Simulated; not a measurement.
TaGe2N4:
```
CELL_PARAMETERS angstrom
      3.04840     0.00000     0.00000
     -1.52420     2.63999     0.00000
      0.00000     0.00000    41.00000
ATOMIC_POSITIONS crystal
  N  0.33333 0.66667 0.41107
  Ge 0.66667 0.33333 0.42503
  N  0.66667 0.33333 0.47030
  Ta 0.00000 0.00000 0.50000
  N  0.66667 0.33333 0.52970
  Ge 0.66667 0.33333 0.57497
  N  0.33333 0.66667 0.58893
```
The run is spin-polarised, in the one order tried: ferromagnetic.
Free-standing layer in the xy plane with vacuum along z and no interaction between images.

Relaxed with r²SCAN+D4.

**Question.** All from r²SCAN+D4 (plane waves, PAW), unless another level is named. Give the net moment.

**Answer.** 0.12 μB per atom.

**Question.** And the Bader charges?

**Answer.** N -1.65 to -1.57, Ge +2.12, Ta +2.22 e.

Space group P-6m2 (MA2Z4 (prismatic core, outer Z over the empty site)-type). The layer was typed in or built on a layer type; whether it exists free-standing was not checked. The cell was relaxed with r²SCAN+D4 under the symmetry of its start; its stability against distortions is not shown here. The final state is ferromagnetic, the only order run, not a proven ground state. The cell computed holds one magnetic atom, so no antiferromagnetic order was within reach. Other orbital occupations within this spin state were not tried. No Hubbard U is applied. Scalar-relativistic: spin–orbit coupling is off unless named, which matters more the heavier the elements.

Potentials: the later of the program's two PAW sets.
